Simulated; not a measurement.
Mn₂N: collinear spin orders tried at one geometry (relaxed with PBE), each a single point on a coarse k-mesh and not all checked for lower states; arrows give the direction of each atom's spin.

A (↑ 0 ↑ ↓ 0 ↓):
```yaml
crystal:
  lattice:
    - [2.81471, 0.00000, 0.00000]
    - [0.00000, 4.87522, 0.00000]
    - [0.00000, 0.00000, 31.00000]
  atoms:
    - { symbol: Mn, position: [0.50000, 0.16667, 0.46536] }
    - { symbol: N, position: [0.00000, 0.00000, 0.50000] }
    - { symbol: Mn, position: [0.50000, 0.83333, 0.53464] }
    - { symbol: Mn, position: [0.00000, 0.66667, 0.46536] }
    - { symbol: N, position: [0.50000, 0.50000, 0.50000] }
    - { symbol: Mn, position: [0.00000, 0.33333, 0.53464] }
```

B (↑ 0 ↑ ↓ 0 ↓):
```yaml
crystal:
  lattice:
    - [2.81471, 0.00000, 0.00000]
    - [0.00000, 4.87522, 0.00000]
    - [0.00000, 0.00000, 31.00000]
  atoms:
    - { symbol: Mn, position: [0.00000, 0.33333, 0.53464] }
    - { symbol: N, position: [0.00000, 0.00000, 0.50000] }
    - { symbol: Mn, position: [0.50000, 0.16667, 0.46536] }
    - { symbol: Mn, position: [0.50000, 0.83333, 0.53464] }
    - { symbol: N, position: [0.50000, 0.50000, 0.50000] }
    - { symbol: Mn, position: [0.00000, 0.66667, 0.46536] }
```

C (↑ 0 ↑):
```yaml
crystal:
  lattice:
    - [2.81471, 0.00000, 0.00000]
    - [-1.40735, 2.43761, 0.00000]
    - [0.00000, 0.00000, 31.00000]
  atoms:
    - { symbol: Mn, position: [0.66667, 0.33333, 0.46536] }
    - { symbol: N, position: [0.00000, 0.00000, 0.50000] }
    - { symbol: Mn, position: [0.33333, 0.66667, 0.53464] }
```

D (↓ 0 ↑):
```yaml
crystal:
  lattice:
    - [2.81471, 0.00000, 0.00000]
    - [-1.40735, 2.43761, 0.00000]
    - [0.00000, 0.00000, 31.00000]
  atoms:
    - { symbol: Mn, position: [0.66667, 0.33333, 0.46536] }
    - { symbol: N, position: [0.00000, 0.00000, 0.50000] }
    - { symbol: Mn, position: [0.33333, 0.66667, 0.53464] }
```

Rank these by energy (lowest first), as the unnamed program at the PBE level (PAW) gives it.

A (0 meV/atom), B (20 meV/atom), C (95 meV/atom), D (168 meV/atom)

Space group P-3m1, spins aside (1T M2X-type). The layer was typed in or built on a layer type; whether it exists free-standing was not checked. The PBE relaxation kept the symmetry of its start; its stability against distortions is not shown here. The runs shown start from the spins given; the last run of the workflow is antiferromagnetic, chosen from 4 collinear starts compared on coarse meshes (ties went to the first, and starts can fall back to one state), not a proven ground state. No Hubbard U is applied.

Potentials: the later of the program's two PAW sets.
